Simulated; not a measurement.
Relaxation of a generated cell, FeNi placed in the AFLOW prototype AB_oP8_57_d_d (as in TlF); 8 atoms in the cell, which starts as Pbcm (No. 57), oP8; a = 4.8978 Å, b = 4.4101 Å, c = 4.1646 Å, α = 90.00°, β = 90.00°, γ = 90.00°. These are PBEsol (plane waves to 420 eV, PAW, scalar-relativistic) values and carry that method's errors. Γ-centred k-mesh 7×8×8 on the run's cell (coarser than for final values), Fermi–Dirac smearing 0.05 eV. This is the first round of the run. Spin-polarised start, with parallel moments on Fe, Ni.

The optimiser's lines from the output (shortened; P is positive under compression):

```
relax step   1: F+E_penalty+E_count = -41005.61707217 eV  Δ(F+E_penalty+E_count) = +0.000e0 eV  max|allowed force component| = 8.239e0 eV/Å  Δτ_max = 0.0000 Å  P = +50.363 GPa  Ω = 89.954 Å³  (16 SCF iters, dr2 threshold 1.00e-7 eV, accepted)
relax step   2: F+E_penalty+E_count = -41011.08329620 eV  Δ(F+E_penalty+E_count) = -5.466e0 eV  max|allowed force component| = 4.477e0 eV/Å  Δτ_max = 0.1945 Å  P = +16.154 GPa  Ω = 91.273 Å³  (12 SCF iters, dr2 threshold 8.00e-7 eV, accepted)
relax step   3: F+E_penalty+E_count = -41013.85460810 eV  Δ(F+E_penalty+E_count) = -2.771e0 eV  max|allowed force component| = 2.225e0 eV/Å  Δτ_max = 0.1970 Å  P = +2.329 GPa  Ω = 89.920 Å³  (11 SCF iters, dr2 threshold 8.00e-7 eV, accepted)
relax step   4: F+E_penalty+E_count = -41014.97298610 eV  Δ(F+E_penalty+E_count) = -1.118e0 eV  max|allowed force component| = 9.449e-1 eV/Å  Δτ_max = 0.1103 Å  P = +1.894 GPa  Ω = 87.155 Å³  (11 SCF iters, dr2 threshold 8.00e-7 eV, accepted)
relax step   5: F+E_penalty+E_count = -41015.10970884 eV  Δ(F+E_penalty+E_count) = -1.367e-1 eV  max|allowed force component| = 7.872e-2 eV/Å  Δτ_max = 0.0833 Å  P = -3.626 GPa  Ω = 88.775 Å³  (11 SCF iters, dr2 threshold 8.00e-7 eV, accepted)
relax step   6: F+E_penalty+E_count = -41015.09355754 eV  Δ(F+E_penalty+E_count) = +1.615e-2 eV  max|allowed force component| = 2.978e-1 eV/Å  Δτ_max = 0.0181 Å  P = +4.691 GPa  Ω = 85.440 Å³  (11 SCF iters, dr2 threshold 8.00e-7 eV, rejected (line search))
relax step   7: F+E_penalty+E_count = -41015.13556898 eV  Δ(F+E_penalty+E_count) = -2.586e-2 eV  max|allowed force component| = 3.510e-2 eV/Å  Δτ_max = 0.0111 Å  P = -0.548 GPa  Ω = 87.473 Å³  (17 SCF iters, accepted)
relax step   8: F+E_penalty+E_count = -41015.13907424 eV  Δ(F+E_penalty+E_count) = -3.505e-3 eV  max|allowed force component| = 2.732e-2 eV/Å  Δτ_max = 0.0187 Å  P = +0.069 GPa  Ω = 87.230 Å³  (10 SCF iters, dr2 threshold 8.00e-7 eV, accepted)
relax step   9: F+E_penalty+E_count = -41015.13928604 eV  Δ(F+E_penalty+E_count) = -2.118e-4 eV  max|allowed force component| = 2.520e-2 eV/Å  Δτ_max = 0.0041 Å  P = -0.016 GPa  Ω = 87.253 Å³  (8 SCF iters, dr2 threshold 1.54e-7 eV, accepted)
relax step  10: F+E_penalty+E_count = -41015.13946734 eV  Δ(F+E_penalty+E_count) = -1.813e-4 eV  max|allowed force component| = 6.174e-4 eV/Å  Δτ_max = 0.0024 Å  P = +0.002 GPa  Ω = 87.251 Å³  (8 SCF iters, dr2 threshold 3.97e-8 eV, accepted)
relax step  11: F+E_penalty+E_count = -41015.14170523 eV  Δ(F+E_penalty+E_count) = -2.238e-3 eV  max|allowed force component| = 1.580e-3 eV/Å  Δτ_max = 0.0000 Å  P = +0.045 GPa  Ω = 87.251 Å³  stress off target by 2.82e-1 GPa  SCF on the basis re-selected at this cell (its energy is not comparable with the rows above)  (12 SCF iters)
relax step  12: F+E_penalty+E_count = -41015.14190552 eV  Δ(F+E_penalty+E_count) = -2.003e-4 eV  max|allowed force component| = 1.645e-3 eV/Å  Δτ_max = 0.0033 Å  P = +0.007 GPa  Ω = 87.268 Å³  (8 SCF iters, dr2 threshold 1.99e-7 eV, accepted)
relax step  13: F+E_penalty+E_count = -41015.14190586 eV  Δ(F+E_penalty+E_count) = -3.418e-7 eV  max|allowed force component| = 2.419e-4 eV/Å  Δτ_max = 0.0004 Å  P = +0.001 GPa  Ω = 87.271 Å³  (8 SCF iters, dr2 threshold 1.15e-9 eV, accepted)
relax step  14: F+E_penalty+E_count = -41015.14191749 eV  Δ(F+E_penalty+E_count) = -1.163e-5 eV  max|allowed force component| = 2.244e-4 eV/Å  Δτ_max = 0.0000 Å  P = +0.002 GPa  Ω = 87.271 Å³  stress off target by 5.36e-3 GPa  SCF on the basis re-selected at this cell (its energy is not comparable with the rows above)  (10 SCF iters)
```

From the first to the last row the energy changes by -1.19 eV/atom and the volume by -3.0 %. The last row is marked as not comparable with the walk above it, whose basis was carried along; it does compare with step 1, since both stand on a basis selected at the nominal cutoff for their own cell.

Step 6 was rejected by the optimiser.

Later rounds, restarted from the end of this one on a renewed k-mesh, logged 7 more steps and released under 0.01 eV/atom more. The final structure after all rounds: Pbcm (No. 57), oP8; a = 5.204 Å, b = 4.128 Å, c = 4.064 Å, α = 90.00°, β = 90.00°, γ = 90.00°. Between re-selections the logged energies stand on a plane-wave basis carried along with the cell. Spin state reached: ferromagnetic (net 1.62 μB/atom), from parallel starting moments; other spin orders were not run from this start.

The run could not lose the symmetry of its start: the end is stationary, and may be a saddle point rather than a minimum.

The relaxed structure here is a generated cell of FeNi: the first start was made by placing the elements on the sites of a structure type, and the end was not matched to a known phase here, so it may be hypothetical.
